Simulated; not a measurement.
# TiBr3 as a host for Li

All numbers below come from DFT PBE+D3(BJ), scalar-relativistic, plane waves, PAW.

Cutoff 420 eV; k points 6×6×6 on the computed 8-atom cell (Γ-centred); Gaussian smearing, width 0.10 eV; collinear spin from starting moments 0.91 0.91 0 0 0 0 0 0 μB for the host; each changed cell takes a mesh and smearing chosen by its own gap and starts from the host's moments or customary ones, or runs without spin. Cells and atoms are relaxed to the nearest stationary point that keeps the symmetry of their start (forces under 0.02 to 0.04 eV/Å, stress under 0.1 to 0.2 GPa); energies are at zero smearing, without zero-point or thermal terms.

Relaxed host (gap on the mesh 0 eV):

```xyz
8
Lattice="3.1513 1.8194 6.1913 -3.1513 1.8194 6.1913 0.0000 -3.6388 6.1913" Properties=species:S:1:pos:R:3 pbc="T T T"
Ti    0.0000    0.0000    6.1935
Ti    0.0000    0.0000   12.3804
Br    1.0100    1.8214    7.6970
Br   -2.0824   -0.0360    7.6970
Br    1.0723   -1.7854    7.6970
Br   -1.0100   -1.8214   10.8769
Br    2.0824    0.0360   10.8769
Br   -1.0723    1.7854   10.8769
```

Cases: (1) 1 Li in a 1×1×1 repeat of the cell, at (0.500 0.500 0.500) in fractions of that repeat, 2.62 Å from the nearest atom of the relaxed host; (2) 1 Li in a 1×1×1 repeat of the cell, at (0.000 0.000 0.000) in fractions of that repeat, 2.62 Å from the nearest atom of the relaxed host.

The table gives the energy per Li taken from Li metal (negative: uptake is favourable), the mean voltage, the swelling and the final surroundings.

| case | formula | energy per Li (eV) | mean voltage (V) | ΔV (%) | principal strains (%) | nearest host atoms of the first Li | gap (eV) | moment (μB/cell) |
| --- | --- | --- | --- | --- | --- | --- | --- | --- |
| 1 | LiTi2Br6 | -1.57 | 1.57 | +2.3 | +2.6 -0.1 -0.1 | 6 (Br) from 2.66 Å | 0.12 | 3.0 |
| 2 | LiTi2Br6 | -1.86 | 1.86 | +2.9 | +1.1 +0.9 +0.9 | 6 (Br) from 2.62 Å | 0.08 | 3.0 |

Each ion keeps what symmetry its start has, so a lower place off a symmetric site can be missed, above all for H.

Voltages count 1 electron per Li and hold for the ions inside the host, not for its break-up into other phases.

Relaxed structure of case 2, the lowest per ion:

```cif
data_structure
_symmetry_space_group_name_H-M 'R-3:H'
_symmetry_Int_Tables_number 148
_cell_length_a 6.3585
_cell_length_b 6.3585
_cell_length_c 18.7746
_cell_angle_alpha 90.000
_cell_angle_beta 90.000
_cell_angle_gamma 120.000
_cell_volume 657.37
loop_
_atom_site_label
_atom_site_type_symbol
_atom_site_symmetry_multiplicity
_atom_site_Wyckoff_symbol
_atom_site_fract_x
_atom_site_fract_y
_atom_site_fract_z
_atom_site_occupancy
Ti1 Ti 6 c 0.33333 0.66667 0.33331 1
Br1 Br 18 f 0.66677 0.99965 0.25141 1
Li1 Li 3 a 0.00000 0.00000 0.00000 1
```

Cost: 3 runs of about 7.6 core-minutes in all, on Arm Neoverse V2 (shared hosts).